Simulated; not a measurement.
Simulated powder pattern, Cu Kα, λ = 1.54184 Å (kinematic, ideal powder, no thermal factors, no anomalous dispersion; the 30 strongest lines at most, above 1 %, up to 2θ = 90°):

```csv
2θ (°),I/Imax (%)
32.39,31
37.57,100
54.18,66
64.56,11
67.80,21
80.19,9.5
89.15,3.9
```

The pattern belongs to a structure relaxed with PBE (plane waves, PAW).

Problem. Which of these materials gives this?
A. AlPd, rock salt
B. AlP, CsCl type
C. MgS, rock salt
D. AlCo, rock salt

Solution. D, AlCo, rock salt

Problem. Give the lattice parameters.

Solution. a = 4.788 Å.

Space group Fm-3m (rock salt). The start of the workflow was typed in or built on a structure type; neither database checked (COD, Materials Project) lists it. Its standing as an ambient phase is unchecked. The PBE relaxation kept the symmetry of its start; its stability against distortions is not shown here. The workflow began spin-polarised and lost its moments. Its formation energy is positive at this level, so the cell may be metastable or incomplete.

Potentials: the earlier of the program's two PAW sets.
